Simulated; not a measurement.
Relaxed-ion elastic tensor of ScF₃ (ReO3 type, Pm-3m) in GPa (Voigt order), plane-wave PAW PBEsol; density 2.61 g/cm³, 16.25 Å³ per atom.

```
 253  18.4  18.4   0.0   0.0   0.0
18.4   253  18.4   0.0   0.0   0.0
18.4  18.4   253   0.0   0.0   0.0
 0.0   0.0   0.0  18.5   0.0   0.0
 0.0   0.0   0.0   0.0  18.5   0.0
 0.0   0.0   0.0   0.0   0.0  18.5
```

Q: Is the crystal mechanically stable?

A: Yes: the smallest eigenvalue of C is 18.5 GPa.

Q: Work out the Voigt, Reuss and Hill averages.

A: K_V = 96.5, K_R = 96.5, K_H = 96.5; G_V = 58.0, G_R = 27.9, G_H = 42.9 GPa.

Q: Give Young's modulus, Poisson's ratio, Pugh's ratio and the universal anisotropy index.

A: E = 9KG/(3K + G) = 112 GPa; ν = 0.31; K/G = 2.25 (ductile by the Pugh limit of 1.75); A_U = 5G_V/G_R + K_V/K_R − 6 = 5.41.

Q: Estimate the sound speeds and the Debye temperature.

A: v_l = √((K + 4G/3)/ρ) = 7680 m/s, v_t = √(G/ρ) = 4060 m/s, mean 4540 m/s; Θ = (h/k)(3n/4πV)^(1/3) v_m = 533 K.

Q: Give the Zener ratio and Young's modulus along [100], [110] and [111].

A: A = 2C44/(C11 − C12) = 0.16; 1/E = S11 − 2(S11 − S12 − S44/2)Γ with Γ = 0, 1/4, 1/3 gives 250, 64.9, 52.1 GPa.

The workflow started from an entry of the Crystallography Open Database (COD, 300 K), which files this formula under 4 space groups. Its standing as an ambient phase is unchecked. The cell was relaxed with PBEsol under the symmetry of its start; its stability against distortions is not shown here. No spin polarisation was allowed.

Potentials: the later of the program's two PAW sets.
